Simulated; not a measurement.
A starting guess for Cu$_{3}$N:

```xyz
4
Lattice="0.0000 2.4124 2.4124 2.4124 0.0000 2.4124 2.4124 2.4124 0.0000" Properties=species:S:1:pos:R:3 pbc="T T T"
N      0.0000     0.0000     0.0000
Cu     2.4124     2.4124     2.4124
Cu     1.2062     1.2062     1.2062
Cu     3.6186     3.6186     3.6186
```

Question: What pressure does DFT-PBEsol with PAW potentials find here?

Answer: 160.1 GPa.

Question: Cell and atoms are relaxed under the start's symmetry. What changes?

Answer: The volume grows by 46.4 % and the energy changes by -1137 meV/atom; space group Fm-3m. Structure at the end of this first relaxation, on a coarse k-mesh:
```xyz
4
Lattice="0.0000 2.7395 2.7395 2.7395 0.0000 2.7395 2.7395 2.7395 0.0000" Properties=species:S:1:pos:R:3 pbc="T T T"
N      0.0000     0.0000     0.0000
Cu     2.7395     2.7395     2.7395
Cu     1.3697     1.3697     1.3697
Cu     4.1092     4.1092     4.1092
```

A made-up cell: these elements were put on the sites of a structure type; neither database checked (COD, Materials Project) lists it. COD files the formula under space group No. 221, so this cell is another polymorph or a model. Its standing as an ambient phase is unchecked. The PBEsol relaxation kept the symmetry of its start; its stability against distortions is not shown here. No spin polarisation was allowed.

Potentials: the later of the program's two PAW sets.
